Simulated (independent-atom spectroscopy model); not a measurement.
Simulated: specular X-ray reflectivity by Parratt recursion with Névot-Croce roughness and Henke factors; no beam divergence or background; θ is the grazing angle of incidence, not 2θ. Photon energy 8047.8 eV (λ = 1.5406 Å).

**Question.** A film of Si₃N₄ lies on GaN (density 6.15 g/cm³, roughness 0.78 nm). What thickness, density and surface roughness give this curve?

(θ (°), log₁₀ R): (0.070, 0.00), (0.090, 0.00), (0.110, -0.01), (0.130, -0.01), (0.150, -0.01), (0.170, -0.01), (0.190, -0.01), (0.210, -0.02), (0.230, -0.03), (0.250, -0.06), (0.270, -0.23), (0.290, -0.41), (0.310, -0.15), (0.330, -0.40), (0.350, -0.65), (0.370, -0.97), (0.390, -2.83), (0.410, -1.36), (0.430, -1.39), (0.450, -2.45), (0.470, -2.10), (0.490, -1.68), (0.510, -2.04), (0.530, -3.88), (0.550, -2.18), (0.570, -2.04), (0.590, -2.58), (0.610, -3.35), (0.630, -2.39), (0.650, -2.36), (0.670, -3.00), (0.690, -3.35), (0.710, -2.61), (0.730, -2.63), (0.750, -3.29), (0.770, -3.48), (0.790, -2.83), (0.810, -2.86), (0.830, -3.48), (0.850, -3.66), (0.870, -3.05), (0.890, -3.06), (0.910, -3.62), (0.930, -3.85), (0.950, -3.26), (0.970, -3.24), (0.990, -3.73), (1.010, -4.03), (1.030, -3.46), (1.050, -3.40)

**Answer.** The curve was made with thickness 52.3 nm, density 3.03 g/cm³ and roughness 0.26 nm. In a fit the fringe spacing fixes the thickness, the fringe contrast the density (the film is lighter than the substrate, whose critical angle can dominate), and the decay at high angle the roughness. Three successive clear minima on this grid, from 0.85° to 1.01°, give λ/(2Δsin θ) ≈ 55 nm without a refraction correction.
